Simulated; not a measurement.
Sc2C in space group R-3m (No. 166; Sc on 6c, C on 3a) under volume change, the unnamed program at the PBEsol level (PAW), shape and atoms relaxed at each volume.

| V (Å³/atom) | E − E(relaxed) (meV/atom) | P (GPa) |
|---|---|---|
| 15.698 | 41.8 | 9.37 |
| 16.216 | 17.5 | 5.75 |
| 16.734 | 4.1 | 2.63 |
| 17.251 | 0.0 | 0.00 |
| 17.769 | 3.7 | -2.20 |
| 18.286 | 13.8 | -4.00 |
| 18.804 | 29.1 | -5.43 |

### Question
What does a third-order Birch–Murnaghan fit give for V₀, B₀ and B′?

### Answer
V₀ = 17.25 Å³/atom, B₀ = 78.7 GPa, B′ = 5.0.

The start of the workflow was typed in or built on a structure type; neither database checked (COD, Materials Project) lists it. Whether it is the stable phase at ambient conditions was not checked. The PBEsol relaxation kept the symmetry of its start; whether a distortion lowers the energy is not shown. The run is not spin-polarised.

Potentials: the earlier of the program's two PAW sets. The files were generated under PBE; for other functionals the program regenerates the frozen cores, and for LDA and PBEsol the local potential too.
